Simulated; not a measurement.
CsCl (rock salt, Fm-3m) under volume change, LDA in a plane-wave PAW code, scaled uniformly.

| V (Å³/atom) | E − E(relaxed) (meV/atom) | P (GPa) | gap on the k-mesh (eV) |
|---|---|---|---|
| 34.775 | 22.8 | 2.34 | 4.76 |
| 35.922 | 9.4 | 1.41 | 4.86 |
| 37.068 | (withheld) | (withheld) | (withheld) |
| 38.214 | 0.0 | 0.00 | 4.75 |
| 39.361 | 2.0 | -0.53 | 4.69 |
| 40.507 | (withheld) | (withheld) | (withheld) |
| 41.654 | 15.7 | -1.33 | 4.57 |

Question: Some entries are withheld; supply them.

Answer: 
- 40.507, E − E(relaxed) (meV/atom): 7.4
- 40.507, P (GPa): -0.97
- 40.507, gap on the k-mesh (eV): 4.63
- 37.068, E − E(relaxed) (meV/atom): 2.2
- 37.068, P (GPa): 0.64
- 37.068, gap on the k-mesh (eV): 4.80

Question: What does a third-order Birch–Murnaghan fit give for V₀, B₀ and B′?

Answer: V₀ = 38.21 Å³/atom, B₀ = 19.4 GPa, B′ = 5.3.

The first step of the workflow began from a Materials Project structure, measured or hypothetical; the Crystallography Open Database files this formula in space group No. 225, but the cells were not matched. It is not the phase usual at ambient conditions (space group No. 221). Symmetry was held in the LDA relaxation; its stability against distortions is not shown here. Spin–orbit coupling is left out wherever it is not named.

Potentials: the earlier of the program's two PAW sets. The files were generated under PBE; for other functionals the program regenerates the frozen cores, and for LDA and PBEsol the local potential too.
